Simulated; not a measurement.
AlCuCl4:
```cif
data_Al2Cl8Cu2
_chemical_formula_sum 'Al2 Cu2 Cl8'
_space_group_name_H-M_alt 'P-42c'
_space_group_IT_number 112
_space_group_name_Hall 'P -4 2c'
_cell_length_a 5.43097
_cell_length_b 5.43097
_cell_length_c 10.01976
_cell_angle_alpha 90.000
_cell_angle_beta 90.000
_cell_angle_gamma 90.000
loop_
_atom_site_label
_atom_site_type_symbol
_atom_site_symmetry_multiplicity
_atom_site_Wyckoff_symbol
_atom_site_fract_x
_atom_site_fract_y
_atom_site_fract_z
_atom_site_occupancy
Al1 Al 2 d 0.00000 0.50000 0.25000 1
Cu1 Cu 2 e 0.00000 0.00000 0.00000 1
Cl1 Cl 8 n 0.23289 0.27101 0.37217 1
```

Relaxed at zero pressure with r²SCAN (plane waves, PAW).

The volume is raised by 3 % and shape and atoms relax at that volume. What pressure results, and how do the axes share the change?

-0.4 GPa; a 1.6 %, b 1.6 %, c -0.2 %; the energy rises by 1 meV/atom.

The gap sampled on the k-mesh is 3.09 eV before. And after?

3.03 eV.

Give the new structure.


Space group P-42c (No. 112); a = b = 5.5166 Å, c = 10.0023 Å, α = β = γ = 90.00°

```csv
atom,site,symmetry,x,y,z
Al,2d,222.,0.0000,0.5000,0.2500
Cu,2e,-4..,0.0000,0.0000,0.0000
Cl,8n,1,0.2271,0.2727,0.3730
```

The phase is kept; no other phase was compared at this pressure.

The first step of the workflow began from a Materials Project structure, measured or hypothetical; the Crystallography Open Database copy checked does not list it. COD files the formula under space group No. 33. Its standing as an ambient phase is unchecked. The cell was relaxed with r²SCAN under the symmetry of its start; whether a distortion lowers the energy is not shown. No spin polarisation was allowed.

Potentials: the later of the program's two PAW sets.
